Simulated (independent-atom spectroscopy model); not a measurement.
Calculated: specular X-ray reflectivity by Parratt recursion with Névot-Croce roughness and Henke factors; no beam divergence or background; θ is the grazing angle of incidence, not 2θ. Photon energy 8047.8 eV (λ = 1.5406 Å).

Question: A film of Zr lies on Al₂O₃ (density 3.95 g/cm³, roughness 0.41 nm). What thickness, density and surface roughness give this curve?

```tsv
θ (°)	log₁₀ R
0.09	-0.01
0.13	-0.02
0.17	-0.03
0.21	-0.04
0.25	-0.06
0.29	-0.09
0.33	-0.25
0.37	-1.04
0.41	-1.04
0.45	-1.46
0.49	-1.81
0.53	-1.68
0.57	-1.94
0.61	-2.36
0.65	-2.23
0.69	-2.24
0.73	-2.57
0.77	-2.81
0.81	-2.62
0.85	-2.67
0.89	-3.01
0.93	-3.16
0.97	-2.97
1.01	-3.02
1.05	-3.34
1.09	-3.47
1.13	-3.29
1.17	-3.32
1.21	-3.61
1.25	-3.76
1.29	-3.57
1.33	-3.57
1.37	-3.83
1.41	-4.02
1.45	-3.84
1.49	-3.81
1.53	-4.03
1.57	-4.25
1.61	-4.10
1.65	-4.03
```

Answer: The curve was made with thickness 26 nm, density 5.94 g/cm³ and roughness 0.29 nm. In a fit the fringe spacing fixes the thickness, the fringe contrast, and the critical angle where the film's is the higher one, the density, and the decay at high angle the roughness. Three successive clear minima on this grid, from 1.25° to 1.57°, give λ/(2Δsin θ) ≈ 28 nm without a refraction correction.
